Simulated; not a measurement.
GaN:
```xyz
2
Lattice="0.0000 2.0905 2.0905 2.0905 0.0000 2.0905 2.0905 2.0905 0.0000" Properties=species:S:1:pos:R:3 pbc="T T T"
Ga     0.0000     0.0000     0.0000
N      2.0905     2.0905     2.0905
```

x, y and z are the axes in which the lattice vectors are written.

**Question.** Give the high-frequency dielectric tensor and the Born effective charge tensors of the independent atoms from DFPT, plane-wave PAW LDA.

**Answer.** 
ε∞:
```
7.93  0.00  0.00
0.00  7.93  0.00
0.00  0.00  7.93
```
Z* of atom 1 (Ga), rows: field, columns: displacement, in e:
```
3.55  0.00  0.00
0.00  3.55  0.00
0.00  0.00  3.55
```
Z* of atom 2 (N), rows: field, columns: displacement, in e:
```
-3.55   0.00   0.00
 0.00  -3.55   0.00
 0.00   0.00  -3.55
```

Space group Fm-3m (rock salt). This is a known high-pressure phase of the composition, computed here at zero pressure and temperature. The LDA relaxation kept the symmetry of its start; whether a distortion lowers the energy is not shown. Spin–orbit coupling is left out wherever it is not named.

Potentials: the earlier of the program's two PAW sets. The files were generated under PBE; for other functionals the program regenerates the frozen cores, and for LDA and PBEsol the local potential too.
